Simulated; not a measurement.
ZnGeP₂ (chalcopyrite, I-42d), the unnamed program at the r²SCAN level (PAW), all energies at zero smearing, with the estimated change up to a 700 eV cutoff added, with one set of potentials and settings (totals compare only within such a set). Cell of 8 atoms (2 Zn, 2 Ge, 4 P): -18296.136 eV.

```
element                reference phase  E (eV/atom)
-------  -----------------------------  -----------
Zn       P6_3/mmc, 2 atoms in the cell   -3325.6729
Ge          Fd-3m, 2 atoms in the cell   -4302.9041
P            Cmce, 4 atoms in the cell    -759.1646
```

Formation energy per atom, worked out: (-18296.136 − 2×(-3325.6729) − 2×(-4302.9041) − 4×(-759.1646))/8 = -0.291 eV/atom (-28 kJ per mol of atoms), at 0 K, without zero-point energy or fitted corrections.

The r²SCAN relaxation kept the symmetry of its start. The references are the lowest solids computed at this level, not always the standard phases.

Potentials: the later of the program's two PAW sets.
